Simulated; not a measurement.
Relaxed-ion elastic tensor of Li (dhcp (α-La type), P6_3/mmc) in GPa (Voigt order), PBE (plane waves, PAW); density 0.57 g/cm³, 20.21 Å³ per atom.

```
21.7  13.3   6.6   0.0   0.0   0.0
13.3  21.7   6.6   0.0   0.0   0.0
 6.6   6.6  28.5   0.0   0.0   0.0
 0.0   0.0   0.0   4.7   0.0   0.0
 0.0   0.0   0.0   0.0   4.7   0.0
 0.0   0.0   0.0   0.0   0.0   4.2
```

### Question
Is the crystal mechanically stable?

### Answer
Yes: the smallest eigenvalue of C is 4.2 GPa.

### Question
Work out the Voigt, Reuss and Hill averages.

### Answer
K_V = 13.9, K_R = 13.9, K_H = 13.9; G_V = 5.8, G_R = 5.1, G_H = 5.4 GPa.

### Question
Give Young's modulus, Poisson's ratio, Pugh's ratio and the universal anisotropy index.

### Answer
E = 9KG/(3K + G) = 14.4 GPa; ν = 0.33; K/G = 2.56 (ductile by the Pugh limit of 1.75); A_U = 5G_V/G_R + K_V/K_R − 6 = 0.70.

### Question
Estimate the sound speeds and the Debye temperature.

### Answer
v_l = √((K + 4G/3)/ρ) = 6080 m/s, v_t = √(G/ρ) = 3080 m/s, mean 3450 m/s; Θ = (h/k)(3n/4πV)^(1/3) v_m = 377 K.

### Question
Solve the Christoffel equation for the three sound speeds along x, y, z.

### Answer
Eigenvalues of C_ijkl n_j n_l equal ρv². In km/s, slowest first: x 2.72, 2.87, 6.17; y 2.72, 2.87, 6.17; z 2.87, 2.87, 7.07.

### Question
How much does each axis shrink under pressure?

### Answer
Linear compressibilities β_i = Σ_j S_ij (j = 1 to 3): x 24, y 24, z 24 per TPa.

A made-up cell: these elements were put on the sites of a structure type; the Crystallography Open Database files this formula in space group No. 194, but the cells were not matched. It is not the phase usual at ambient conditions (space group No. 229). Symmetry was held in the PBE relaxation; of distortions, only those at the zone centre were tested. As this level gives no gap, shear constants depend on the k-mesh and smearing (Fermi–Dirac, 0.1 eV here).

Potentials: the later of the program's two PAW sets.
